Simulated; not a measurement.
How far is this CdF2 from the hull?

The calculation used DFT PBE+D3(BJ), scalar-relativistic, plane waves, PAW. Settings: cutoff 420 eV, Γ-centred meshes spaced at most about 0.3 Å⁻¹ (2π included), Gaussian smearing. No spin polarisation.

Formation energies are uncorrected and refer to the elements' standard structures at the same level (F₂ as a molecule).

Temperature and zero-point effects are left out.

The competitors are the elements and 2 reference phases of this chemical system (from databases or known types: CdF, CdF2), relaxed at the same level; other known phases may be missing.

The candidate was reached from: sheets of the AgF2 type stacked in turn, changed on relaxing.

```cif
data_structure
_symmetry_space_group_name_H-M 'P6_3mc'
_symmetry_Int_Tables_number 186
_cell_length_a 3.6609
_cell_length_b 3.6609
_cell_length_c 7.1333
_cell_angle_alpha 90.000
_cell_angle_beta 90.000
_cell_angle_gamma 120.000
_cell_volume 82.79
loop_
_atom_site_label
_atom_site_type_symbol
_atom_site_symmetry_multiplicity
_atom_site_Wyckoff_symbol
_atom_site_fract_x
_atom_site_fract_y
_atom_site_fract_z
_atom_site_occupancy
Cd1 Cd 2 b 0.66667 0.33333 0.66528 1
F1 F 2 a 0.00000 0.00000 0.77611 1
F2 F 2 b 0.33333 0.66667 0.52484 1
```

Question: Is it stable, and against what?

Answer: Not the lowest form: another structure of the same formula lies lower. Its formation energy is -2.125 eV/atom. The lowest competing phase at this composition is this:

```tsv
phase	space group	source	share of atoms	ΔE_f (eV/atom)
CdF2	Fm-3m (No. 225)	Materials Project	1.0000	-2.190
```

The candidate lies 65 meV/atom above this phase. The candidate matches no cell in the subsets of the Crystallography Open Database and the Materials Project at hand. It is metastable at best. Checks: no imaginary mode on a 2×2×1 q mesh.
